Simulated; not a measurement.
RbI:
Space group Fm-3m (No. 225); a = b = c = 7.4881 Å, α = β = γ = 90.00°

```
atom  site  symmetry       x       y       z
----  ----  --------  ------  ------  ------
Rb      4a      m-3m  0.0000  0.0000  0.0000
I       4b      m-3m  0.5000  0.5000  0.5000
```
(The calculation used a cell of 2 atoms; values per cell refer to that cell.)

Relaxed with PBE.

Problem. Give the optical modes at the zone centre with their infrared and Raman activity from DFPT, DFT-PBE with PAW potentials.

Solution. Transverse frequencies, without the LO–TO term; a row sums one degenerate level.

| ω (cm⁻¹) | degeneracy | IR ((D/Å)²/amu) | Raman (Å⁴/amu) | activity | symmetry |
|---|---|---|---|---|---|
| 65 | 3 | 1.87 | 0 | IR | T1u |

Problem. How high does the top mode go among those that the LO–TO term moves?

Solution. 94 cm⁻¹ for q along x.

The cell was relaxed with PBE under the symmetry of its start; phonons on a q-mesh show no instability. Scalar-relativistic: spin–orbit coupling is off unless named, which matters more the heavier the elements.

Potentials: the later of the program's two PAW sets.
